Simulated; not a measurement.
Relaxed-ion elastic tensor of SiGe in space group Pmma (No. 51; Si on 2e, Ge on 2f) in GPa (Voigt order), PBEsol in a plane-wave PAW code; density 3.93 g/cm³, 21.29 Å³ per atom.

```
 165  26.8  52.5   0.0   0.0   0.0
26.8   165  53.9   0.0   0.0   0.0
52.5  53.9   136   0.0   0.0   0.0
 0.0   0.0   0.0  67.8   0.0   0.0
 0.0   0.0   0.0   0.0  67.9   0.0
 0.0   0.0   0.0   0.0   0.0  42.2
```

Q: Is the crystal mechanically stable?

A: Yes: the smallest eigenvalue of C is 42.2 GPa.

Q: Work out the Voigt, Reuss and Hill averages.

A: K_V = 81.3, K_R = 81.3, K_H = 81.3; G_V = 57.7, G_R = 54.6, G_H = 56.2 GPa.

Q: Give Young's modulus, Poisson's ratio, Pugh's ratio and the universal anisotropy index.

A: E = 9KG/(3K + G) = 137 GPa; ν = 0.22; K/G = 1.45 (brittle by the Pugh limit of 1.75); A_U = 5G_V/G_R + K_V/K_R − 6 = 0.29.

Q: Estimate the sound speeds and the Debye temperature.

A: v_l = √((K + 4G/3)/ρ) = 6310 m/s, v_t = √(G/ρ) = 3780 m/s, mean 4180 m/s; Θ = (h/k)(3n/4πV)^(1/3) v_m = 449 K.

Q: Solve the Christoffel equation for the three sound speeds along x, y, z.

A: Eigenvalues of C_ijkl n_j n_l equal ρv². In km/s, slowest first: x 3.28, 4.16, 6.48; y 3.28, 4.16, 6.48; z 4.16, 4.16, 5.88.

Q: How much does each axis shrink under pressure?

A: Linear compressibilities β_i = Σ_j S_ij (j = 1 to 3): x 4.1, y 4.0, z 4.2 per TPa.

The start of the workflow was typed in or built on a structure type; neither database checked (COD, Materials Project) lists it. Its standing as an ambient phase is unchecked. The cell was relaxed with PBEsol under the symmetry of its start; of distortions, only those at the zone centre were tested.

Potentials: the earlier of the program's two PAW sets. The files were generated under PBE; for other functionals the program regenerates the frozen cores, and for LDA and PBEsol the local potential too.
